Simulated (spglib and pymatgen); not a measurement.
Space group Cc (No. 9); a = 11.7837 Å, b = 6.7760 Å, c = 7.3808 Å, α = γ = 90.00°, β = 121.01°

```
atom  site  symmetry       x       y       z
----  ----  --------  ------  ------  ------
Al      4a         1  0.4582  0.0954  0.3713
Al      4a         1  0.2997  0.5656  0.3827
Se      4a         1  0.0021  0.0897  0.0114
Se      4a         1  0.3280  0.0864  0.9869
Se      4a         1  0.1621  0.4094  0.4978
```

**Question.** Decompose the zone-centre vibrations into irreducible representations and say which are IR or Raman active.

**Answer.** Point group m, 10 atoms in the primitive cell, 30 modes. Γ = 15A' + 15A''. Acoustic: 2A' + A''. IR active: 13A' + 14A''. Raman active: 13A' + 14A''. Silent: none. (Labels as in phonopy's character tables, standard setting.)

Structure: Materials Project mp-11674, relaxed with DFT. Analysis: spglib and pymatgen, 0.01 Å.
